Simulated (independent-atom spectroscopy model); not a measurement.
**Electron backscattering and penetration of Hf₅Ge₃**

Material: Hf₅Ge₃, density 12.216 g/cm³ (from a DFT-relaxed cell). Simulated by single-scattering Monte Carlo in a thick homogeneous target (6000 tracks per energy, so values carry statistical noise): Dirac partial-wave elastic cross sections of free atoms and continuous slowing down by the Joy-Luo formula, without straggling or secondary electrons. Tracks are followed down to 3 % of the beam energy or 100 eV, whichever is larger.

Beam tilt 30° from the normal.

```
beam (keV)  backscatter coefficient  mean exit energy / beam energy  depth holding 99 % of tracks (nm)  median deposition depth (nm)  radius holding 90 % of exits (nm)
         2                     0.44                            0.73                                 30                           7.6                                 13
         7                     0.46                            0.76                                160                            44                                 80
        20                     0.49                            0.77                                800                           230                                410
```

Run: 0.81 s of CPU time on 1 thread of Intel(R) Xeon(R) Processor @ 2.60GHz (shared host), peak memory 0.87 GiB.
